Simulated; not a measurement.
The cell below belongs to a search over invented structures; it isn't taken from experiment.

Input and command of a plane-wave DFT calculation:

```yaml
crystal:
  lattice:
    - [-2.66667648, 2.66667648, 1.63421859]
    - [2.66667648, -2.66667648, 1.63421859]
    - [2.66667648, 2.66667648, -1.63421859]
  atoms:
    - { symbol: Zn, position: [0.0, 0.0, 0.0] }
    - { symbol: O, position: [0.60154496, 0.79538827, 0.39693323] }
    - { symbol: O, position: [0.79538827, 0.39845504, 0.19384331] }
    - { symbol: O, position: [0.20461173, 0.60154496, 0.80615669] }
    - { symbol: O, position: [0.39845504, 0.20461173, 0.60306677] }
basis:
  ecutwfc: 420
kpoints:
  mp_grid: { grid: [6, 6, 6] }
hamiltonian:
  xc: pbe
scf:
  occupations: { method: gaussian, width: 0.2 }
  lower_state_search: "off"
output:
  forces: true
  stress: true
  eigenvalues: true
relax:
  adjacent_minimum: "off"
  f_tol: 0.08
  max_steps: 16
  cell: { stress_tol: 0.8 }
```

```bash
dft run input.yaml --threads 1 --pin off --max-ram 2560MiB --backend cpu --events-out ev --progress --plain --runs-dir out
```

Processor: Intel(R) Xeon(R) Processor @ 2.50GHz (Skylake/Cascade Lake), 1 thread, on a host shared with other jobs.

Estimate time, memory and problem size.

About 89 s, peak memory 0.39 GiB. It solves 23 bands at 36 k points (after reduction by symmetry) with about 1141 plane waves (on the last cell), in 107 SCF iterations over 17 ionic steps, the closing evaluation included.
